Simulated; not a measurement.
Formation energies in the N–Ni system, lowest calculated structure of each composition. Computed with PBEsol (plane waves to 420 eV, PAW, scalar-relativistic). Element references, the lowest calculated here: N (Pa-3), Ni (Fm-3m, ferromagnetic); gases are represented by their molecular solids.

```
phase  x(Ni)  space group  E_f (eV/atom)  above hull (eV/atom)
-----  -----  -----------  -------------  --------------------
N      0.000         Pa-3           0.00                  0.00
Ni2N   0.667        P-62m           0.40                  0.44
Ni3N   0.750        P6₃22          -0.05                  0.00
Ni     1.000        Fm-3m           0.00                  0.00
```

The Ni2N cell is hypothetical: the structure of Ni2P with N in place of P, relaxed. A lower structure may exist, so its energies are upper bounds and are not judged. On the hull: Ni3N.

Hull of the energies calculated here, no anion corrections, zero temperature, no zero-point energy; an uncalculated phase could lie lower. Values are rounded to 0.01 eV/atom. Not shown to be the ambient phase of their composition (a lower form may be missing, and a cell relaxed within its start's symmetry can be a saddle point): Ni2N (P-62m). The compounds carry no spin polarisation. A magnetic state may lie lower.
